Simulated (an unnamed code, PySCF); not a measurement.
Question: Name substances whose values fall in all of these windows: orbital gap 4.3 to 5.9 eV (PBE0/def2-TZVPD, PySCF); vertical ionisation energy (to the doublet) 16 to 24 eV (CCSD(T)/CBS(def2-TZVPPD,def2-QZVPPD), the unnamed code); highest occupied level -19 to -13 eV (PBE0/def2-TZVPD, PySCF).

Answer: One answer among several that fit: 

| substance | orbital gap | vertical ionisation energy (to the doublet) | highest occupied level | conditions |
|---|---|---|---|---|
| FZn+ (SMILES [F][Zn+]) | 5.16 eV | 20.11 eV | -17.03 eV | gas phase, geometry B3LYP-D3(BJ)/def2-TZVPD; geometry B3LYP-D3(BJ)/def2-TZVP (unnamed code). Frozen core, no spin-orbit coupling |
| ClPb+ (SMILES [Cl][Pb+]) | 5.72 eV | 17 eV | -14.58 eV | gas phase, geometry B3LYP-D3(BJ)/def2-TZVP; geometry B3LYP-D3(BJ)/def2-TZVP (unnamed code). Frozen core, no spin-orbit coupling |

Stability and synthesis are not judged here.
